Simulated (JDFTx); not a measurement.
CdAu(001) slab cut from bulk CdAu (space group Pmma, indices of the conventional cell, lattice of the Materials Project entry mp-1404, not re-optimised): 8 atoms in 8 planes, a 1x1 cell of 14.50 Å² (|a| = 3.035, |b| = 4.777 Å), 8.5 Å between the outermost planes, Au outermost, slab composition Cd4Au4, cell height 24.5 Å, 8×4×1 k mesh, Fermi smearing 0.01 Ha, no spin polarisation. Whether this polymorph is the ambient one wasn't checked.

Level of theory: PBE, GBRV ultrasoft potentials, plane waves to 20/100 Ha; code: JDFTx (a modified build). Vacuum. The outer atoms relax from bulk positions, keeping the cell's symmetry; the lattice is not PBE's own optimum in this code, and that strain can shift the moves by a few hundredths of an ångström. Input:

```
lattice \
  5.7345817951 0.0000000000 0.0000000000 \
  0.0000000000 9.0268437521 0.0000000000 \
  0.0000000000 0.0000000000 46.2982900533
coords-type Lattice
ion Au 0.5000000000 0.7500000000 -0.1739736430 1
ion Au 0.5000000000 0.2500000000 -0.0387835000 0
ion Au 0.5000000000 0.7500000000 0.0387835000 0
ion Au 0.5000000000 0.2500000000 0.1739736430 1
ion Cd 0.0000000000 0.2500000000 -0.1462216020 1
ion Cd 0.0000000000 0.7500000000 -0.0665355410 0
ion Cd 0.0000000000 0.2500000000 0.0665355410 0
ion Cd 0.0000000000 0.7500000000 0.1462216020 1
ion-species pseudo/au_pbe_v1.upf
ion-species pseudo/cd_pbe_v1.upf
elec-cutoff 20 100
elec-ex-corr gga-PBE
coulomb-interaction Slab 001
coulomb-truncation-embed 0 0 0
kpoint-folding 8 4 1
elec-smearing Fermi 0.01
lcao-params 10
elec-n-bands 61
electronic-scf nIterations 100 energyDiffThreshold 1e-07
ionic-minimize nIterations 10 energyDiffThreshold 1e-5 knormThreshold 4e-4
dump-name vac.$VAR
dump End State Ecomponents EigStats BandEigs Forces ElecDensity IonicPositions Fillings Kpoints Dtot
```

Q: How far do the free atoms of the upper face move along the normal, and how much energy is released?

A: Au (atom 4) -0.08 Å, Cd (atom 8) 0.51 Å (positive: outward). The free energy falls by 0.229 eV per cell, 126 mJ/m².
